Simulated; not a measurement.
BeO (wurtzite, P6_3mc) at seven volumes, plane-wave PAW r²SCAN, shape and atoms relaxed at each. One row is withheld.

```
V (Å³/atom)  P (GPa)  gap on the k-mesh (eV)
-----------  -------  ----------------------
6.232          25.33                    9.64
6.438          15.65                    9.25
6.643           7.27                    8.89
6.849           0.00                    8.55
7.054          -6.30                    8.23
7.259         -11.78                    7.93
7.465              ?                       ?
```

Q: Fit the shown pressures and predict the withheld one.

A: P = (3/2)B₀(x^(7/2) − x^(5/2))[1 + (3/4)(B′ − 4)(x − 1)] with x = (V₀/V)^(2/3). Least squares on the six rows gives V₀ = 6.849 Å³/atom, B₀ = 226 GPa, B′ = 3.70. At V = 7.465, x = 0.9442 and P = -16.59 GPa. The run itself gave -16.53 GPa.

Q: Do the same for the gap.

A: A parabola in y = ln(V/V₀) gives E_g = 8.55 + (-11.0)y + (6)y² eV; at y = 0.0861 that is 7.65 eV. The run gave 7.64 eV.

Symmetry was held in the r²SCAN relaxation; phonons on a q-mesh show no instability.

Potentials: the later of the program's two PAW sets.
